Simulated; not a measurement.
Ba2PCl:
```xyz
4
Lattice="2.3317 1.3462 7.5560 -2.3317 1.3462 7.5560 0.0000 -2.6924 7.5560" Properties=species:S:1:pos:R:3 pbc="T T T"
Ba     0.0000     0.0000    17.2005
Ba     0.0000     0.0000     5.4676
P      0.0000     0.0000    11.3341
Cl     0.0000     0.0000     0.0000
```

Relaxed with r²SCAN.

Give charges and volumes of the independent atoms from Bader basins, r²SCAN (plane waves, PAW).



```
atom  Bader charge (e)  Bader volume (Å³)
----  ----------------  -----------------
Ba1              +1.39               30.2
P3               -1.90               43.9
Cl4              -0.88               38.0
```

Space group R-3m. The workflow started from a Materials Project entry (that database holds measured and hypothetical structures alike); the Crystallography Open Database files this formula in space group No. 166, but the cells were not matched. Its standing as an ambient phase is unchecked. Symmetry was held in the r²SCAN relaxation; whether a distortion lowers the energy is not shown. Spin–orbit coupling is left out wherever it is not named.

Potentials: the later of the program's two PAW sets.
